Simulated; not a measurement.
# Convergence test, Al2Te5

Method: DFT PBE, scalar-relativistic, plane waves, PAW.

```
Al Te
1.0
     7.04415   -2.09454    0.00000
     7.04415    2.09454    0.00000
    -6.22791    0.00000    8.14259
Al Te
2 5
Direct
  0.37050 0.37050 0.59811
  0.62950 0.62950 0.40189
  0.58146 0.58146 0.87375
  0.41854 0.41854 0.12625
  0.00000 0.00000 0.00000
  0.18148 0.18148 0.59993
  0.81852 0.81852 0.40007
```

The plane-wave cutoff is 420 eV. The occupation rule is Gaussian smearing, 0.02 eV. The spin treatment is unpolarised.

The atoms stay fixed while the half-step-shifted k-point mesh is varied. ΔE is the energy extrapolated to zero smearing, less that of the reference run (8×8×4 Γ-centred mesh, Gaussian smearing 0.02 eV). The cell isn't necessarily relaxed at this level. Spin–orbit coupling is left out. Pressure is positive in compression.

```tsv
shifted mesh	ΔE (meV/atom)	P (GPa)	largest change of a force component (eV/Å)	gap on mesh (eV)	irreducible points
2×2×1	65.5	1.13	0.239	1.667	2
4×4×2	4.00	0.78	0.014	1.170	10
6×6×4	1.26	0.80	0.008	1.041	42
```

Time and hardware: 3 timed runs behind this (PBE single point; inputs of 7 atoms) needed 2.4 to 27 s of wall time each, on 2 threads (processor not recorded). The program was a development build.
